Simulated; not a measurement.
ZrO2 (P4_2/nmc) was relaxed and computed twice (plane waves, PAW), once with PBE and once with r²SCAN.

```csv
,run 1,run 2
cell,"a = 3.6209 Å, b = 3.6209 Å, c = 5.2831 Å, α = 90.00°, β = 90.00°, γ = 90.00°","a = 3.6013 Å, b = 3.6013 Å, c = 5.2281 Å, α = 90.00°, β = 90.00°, γ = 90.00°"
gap (eV),4.04,4.60
ΔH_f (eV/atom),-3.37,-3.69
B₀ by P(V) fit (GPa),153,179
electron conductivity mass (mₑ),0.81,0.83
```

Which run used which functional?

Run 1 is PBE, run 2 is r²SCAN.

Not the usual ambient phase: ZrO2, P4_2/nmc (Zr on 2a, O on 4d). All cells were relaxed under the symmetry of their starts (and spin orders); stability against distortions was not tested throughout. Rows with no word on spin ran without spin polarisation. Spin–orbit coupling is left out wherever it is not named.

Potentials: the later of the program's two PAW sets.

The program is a plane-wave DFT code.

Formation energies count from the lowest solids of the elements computed at the same level, not from gases.
